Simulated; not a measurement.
Question: Each is relaxed and computed with LDA in a plane-wave PAW code. Which is the only one with a gap?
A) ReB2, P6_3/mmc (Re on 2c, B on 4f)
B) BW2, I4/mcm (B on 4a, W on 8h)
C) BN, P6_3/mmc (B on 2c, N on 2d)
D) HfB, rock salt

Answer: C, BN, P6_3/mmc (B on 2c, N on 2d). BN: gap 4.03 eV (indirect); ReB2: metal; BW2: metal; HfB: metal. Standing as an ambient phase not checked: ReB2, P6_3/mmc (Re on 2c, B on 4f); BW2, I4/mcm (B on 4a, W on 8h); HfB, rock salt. Weakly bound layers, chains or molecules computed without a dispersion correction, so cells and soft constants are ill determined: BN, P6_3/mmc (B on 2c, N on 2d). Unstable at this level: BW2, I4/mcm (B on 4a, W on 8h). All cells were relaxed under the symmetry of their starts (and spin orders); stability against distortions was not tested throughout. Rows with no word on spin ran without spin polarisation. Scalar-relativistic: spin–orbit coupling is off unless named, which matters more the heavier the elements.

Potentials: the later of the program's two PAW sets.
